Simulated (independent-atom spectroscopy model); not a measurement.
**X-ray reflectivity of Fe / MoSe₂ / InP**

Simulated: specular X-ray reflectivity by Parratt recursion with Névot-Croce roughness and Henke factors; no beam divergence or background; θ is the grazing angle of incidence, not 2θ. Photon energy 8047.8 eV; layers from the top.

```tsv
layer	density (g/cm³)	thickness (nm)	roughness of its top (nm)
Fe	6.99	2.49	0.83
MoSe₂	6.01	47.1	0.53
InP	4.81	substrate	0.97
```

(θ (°), log₁₀ R): (0.070, -0.02), (0.090, -0.03), (0.110, -0.03), (0.130, -0.04), (0.150, -0.05), (0.170, -0.05), (0.190, -0.06), (0.210, -0.07), (0.230, -0.08), (0.250, -0.10), (0.270, -0.11), (0.290, -0.14), (0.310, -0.18), (0.330, -0.36), (0.350, -0.65), (0.370, -1.01), (0.390, -1.02), (0.410, -1.27), (0.430, -1.40), (0.450, -1.38), (0.470, -1.62), (0.490, -1.72), (0.510, -1.67), (0.530, -1.82), (0.550, -2.01), (0.570, -1.95), (0.590, -1.98), (0.610, -2.17), (0.630, -2.25), (0.650, -2.19), (0.670, -2.25), (0.690, -2.43), (0.710, -2.48), (0.730, -2.43), (0.750, -2.50), (0.770, -2.66), (0.790, -2.71), (0.810, -2.66), (0.830, -2.72), (0.850, -2.87), (0.870, -2.94), (0.890, -2.90), (0.910, -2.93), (0.930, -3.08), (0.950, -3.17), (0.970, -3.14), (0.990, -3.15), (1.010, -3.28), (1.030, -3.39), (1.050, -3.39)

The reflectivity stays below one half from 0.33° on. Away from its ends the grid shows 7 minima deeper than 0.02 in log₁₀ R, and log₁₀ R is -3.4 at 1.05°.
